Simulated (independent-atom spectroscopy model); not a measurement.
Simulated ion backscattering from a thin film (Rutherford cross sections with L'Ecuyer screening, mean atomic weights, no energy loss or resonances); ideal resolution, and atoms about as light as the ion give no peak. Conditions: 2 MeV ⁷Li ions, scattering angle 160°.

**Question.** Which composition gives this spectrum?

```
energy (keV)  relative intensity
         743                 3.8
        1255                 5.6
        1699               100.0
```

In this model the signal per atom, relative to the largest, is 0.0384 for the peak at 743, 0.168 for the peak at 1255, 1.00 for the peak at 1699.

A. Er₃Si₂Ni₆
B. Er₃Si₃Ni
C. ErSi₂Ni
D. ErSi₂Ni₂

**Answer.** B. Assignments: 743 Si, 1255 Ni, 1699 Er. Intensity over signal per atom gives Si 3.8/0.0384 ≈ 100, Ni 5.6/0.168 ≈ 33, Er 100.0/1.00 ≈ 100, in the ratio 3 : 1 : 3.
